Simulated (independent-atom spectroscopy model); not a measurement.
Calculated: angle-resolved photoelectron peak ratio of a uniform film on a substrate, with effective attenuation lengths from TPP-2M inelastic mean free paths (nominal band gaps) corrected for elastic scattering by the single-scattering albedo, Dirac-Hartree-Slater cross sections, magic-angle geometry in the dipole approximation. Angles are from the surface normal. Film MoSe₂ (6.33 g/cm³) on SiO₂ (2.2 g/cm³), photon energy 1486.7 eV, peaks Mo 3p3/2 (film) and O 1s (substrate).

Attenuation lengths: 1.70 nm for the film peak in the film, 1.52 nm for the substrate peak in the film and 2.59 nm in the substrate.

**Question.** The model is R = R∞·[1 − exp(−d/(L_f cos θ))]/exp(−d/(L_s cos θ)), with L_f and L_s the lengths of the film and substrate peaks in the film, and R∞ = 0.4609 the ratio of the two bulk signals. How thick is the film?

```tsv
emission angle (°)	film/substrate ratio
0	0.512
10	0.524
20	0.562
30	0.637
40	0.776
45	0.886
50	1.05
55	1.29
```

**Answer.** d = 1.2 nm. At normal emission 1 − exp(−d/L_f) = 0.505 and exp(−d/L_s) = 0.454, which gives R ≈ 0.512.
